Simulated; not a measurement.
Given:

NaTaO₃:
Space group P4/mbm (No. 127); a = b = 5.4850 Å, c = 3.9540 Å, α = β = γ = 90.00°

```csv
atom,site,symmetry,x,y,z
Na,2c,m.mm,0.0000,0.5000,0.5000
Ta,2a,4/m..,0.0000,0.0000,0.0000
O,4g,m.2m,0.1996,0.3004,0.0000
O,2b,4/m..,0.5000,0.5000,0.5000
```

This is the PBEsol-relaxed structure.

**Question.** All from PBEsol in a plane-wave PAW code, unless another level is named. Give the Bader charges.

**Answer.** Na +0.89, Ta +2.90, O -1.27 to -1.26 e.

**Question.** What about the electronic dielectric constant ε∞ (DFPT)?

**Answer.** 5.25 (xx = yy), 5.28 (zz).

**Question.** What about the Born charges (a third of the trace)?

**Answer.** Na +1.11, Ta +8.43, O -3.20 to -3.17 e.

The first step of the workflow began from a Materials Project structure, measured or hypothetical; the Crystallography Open Database files this formula in space group No. 127, but the cells were not matched. Its standing as an ambient phase is unchecked. The PBEsol relaxation kept the symmetry of its start; whether a distortion lowers the energy is not shown. The run is not spin-polarised. Spin–orbit coupling is left out wherever it is not named.

Potentials: the later of the program's two PAW sets.
